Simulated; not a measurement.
Property card for Pd

Pd:
```
Pd
1.0
    2.72750     0.00000     0.00000
   -1.36375     2.36208     0.00000
    0.00000     0.00000     4.54330
Pd
2
Direct
  0.66667   0.33333   0.75000
  0.33333   0.66667   0.25000
```
The run started spin-polarised and ended ferromagnetic.

Space group P6_3/mmc (No. 194), hcp (Mg type); conventional cell a = 2.728 Å, b = 2.728 Å, c = 4.543 Å, α = 90.00°, β = 90.00°, γ = 120.00°.

Method: the unnamed program at the PBEsol level (PAW). Structure relaxed to zero pressure with the same functional. Other levels are named where they apply.

**Cell and energy**

- Volume per atom = 14.64 Å³
- Density = 12.07 g/cm³

**Electronic structure**

Electronic character: metallic (no gap)
Density of states at the Fermi level: 2.3 states/eV per atom (mean over ±0.08 eV)

**Magnetism**

* **Magnetic order**: ferromagnetic
* **Net moment**: 0.30 μB per atom

**Mechanics**

Bulk modulus (Birch–Murnaghan fit): 198 GPa
Pressure derivative B′: 5.5
Elastic constants (relaxed ions, GPa): C11 = 283, C12 = 176, C13 = 146, C33 = 306, C44 = 38.0
Mechanical stability: stable (all eigenvalues of C positive)
Hill bulk and shear moduli: 201 and 50.8 GPa
Young's modulus: 141 GPa
Poisson's ratio: 0.38
Debye temperature from the elastic constants: 282 K

The first step of the workflow began from a Materials Project structure, measured or hypothetical; the Crystallography Open Database copy checked does not list it. It is not the phase usual at ambient conditions (space group No. 225). The PBEsol relaxation kept the symmetry of its start; whether a distortion lowers the energy is not shown. Magnetic state: ferromagnetic, the only order run, not a proven ground state. As this level gives no gap, shear constants depend on the k-mesh and smearing (Fermi–Dirac, 0.1 eV here). Axis ratios of metals converge slowly with the k-mesh, so a and c are less sure than the volume. Spin–orbit coupling is left out wherever it is not named.

Potentials: the later of the program's two PAW sets.
